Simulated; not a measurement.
**Is this NaTiB4 stable against decomposition?**

Computed with an electronic-structure code, DFT PBE, scalar-relativistic, plane waves, PAW. All cells share a 420 eV cutoff and Γ-centred k meshes spaced at most about 0.3 Å⁻¹ (about 0.25 or finer for metals, 2π included). No spin polarisation.

Energies over the elements count from the elements' standard structures at the same level, with no fitted energy shifts.

All energies are static (0 K, no zero-point motion).

The competitors are the elements and 8 reference phases of this chemical system (from databases or known types: Na2B29, Na3B20, NaB15, Ti2B, Ti3B, Ti3B4, TiB, TiB2), relaxed at the same level; other known phases may be missing.

The candidate was reached from: Na between sheets of the MB2-sandwich type, stage 1.

```yaml
crystal:
  lattice:
    - [3.05040, 0.00000, 0.00000]
    - [-1.52520, 2.64172, 0.00000]
    - [0.00000, 0.00000, 7.47230]
  atoms:
    - { symbol: Na, position: [0.00000, 0.00000, 0.50000] }
    - { symbol: Ti, position: [0.00000, 0.00000, 0.00000] }
    - { symbol: B, position: [0.33333, 0.66667, 0.79060] }
    - { symbol: B, position: [0.66667, 0.33333, 0.79060] }
    - { symbol: B, position: [0.33333, 0.66667, 0.20940] }
    - { symbol: B, position: [0.66667, 0.33333, 0.20940] }
```

Question: Into what would it decompose?

Answer: Its formation energy is -0.403 eV/atom. The lowest competing mixture at this composition is this:

| phase | space group | source | share of atoms | ΔE_f (eV/atom) |
| --- | --- | --- | --- | --- |
| Na | - | element | 0.1167 | -0.0014 |
| Na3B20 | Cmmm (No. 65) | Materials Project | 0.3833 | -0.060 |
| TiB2 | P6/mmm (No. 191) | COD | 0.5000 | -1.067 |

The lowest database cell of Na (-0.0014) lies slightly below the reference, hence the non-zero entry.

The mixture lies at -0.557 eV/atom, and the candidate lies 154 meV/atom above it. The candidate matches no cell in the subsets of the Crystallography Open Database and the Materials Project at hand. It is metastable at best. Whether it is a true minimum wasn't tested by phonons. It holds B–B nets (shortest 1.76 Å).
